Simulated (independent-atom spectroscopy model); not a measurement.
# X-ray reflectivity of InP / B₄C / Fe / ZnSe / MgO

Model calculation of the specular X-ray reflectivity by Parratt recursion with Névot-Croce roughness and Henke factors; no beam divergence or background; θ is the grazing angle of incidence, not 2θ. Photon energy 8047.8 eV; layers from the top.

```csv
layer,density (g/cm³),thickness (nm),roughness of its top (nm)
InP,4.23,2.67,0.46
B₄C,2.41,3.8,0.51
Fe,7.62,5.58,0.43
ZnSe,4.5,40.7,0.57
MgO,3.58,substrate,0.69
```

| θ (°) | log₁₀ R |
| --- | --- |
| 0.07 | -0.02 |
| 0.09 | -0.02 |
| 0.11 | -0.03 |
| 0.13 | -0.03 |
| 0.15 | -0.04 |
| 0.17 | -0.05 |
| 0.19 | -0.06 |
| 0.21 | -0.07 |
| 0.23 | -0.08 |
| 0.25 | -0.10 |
| 0.27 | -0.13 |
| 0.29 | -0.22 |
| 0.31 | -0.34 |
| 0.33 | -0.48 |
| 0.35 | -0.64 |
| 0.37 | -0.79 |
| 0.39 | -1.02 |
| 0.41 | -1.22 |
| 0.43 | -1.34 |
| 0.45 | -1.43 |
| 0.47 | -1.49 |
| 0.49 | -1.48 |
| 0.51 | -1.43 |
| 0.53 | -1.40 |
| 0.55 | -1.42 |
| 0.57 | -1.45 |
| 0.59 | -1.46 |
| 0.61 | -1.49 |
| 0.63 | -1.55 |
| 0.65 | -1.64 |
| 0.67 | -1.71 |
| 0.69 | -1.79 |
| 0.71 | -1.91 |
| 0.73 | -2.06 |
| 0.75 | -2.19 |
| 0.77 | -2.30 |
| 0.79 | -2.46 |
| 0.81 | -2.63 |
| 0.83 | -2.73 |
| 0.85 | -2.78 |

The reflectivity stays below one half from 0.31° on. Away from its ends the grid shows 1 minimum deeper than 0.02 in log₁₀ R, and log₁₀ R is -2.8 at 0.85°.
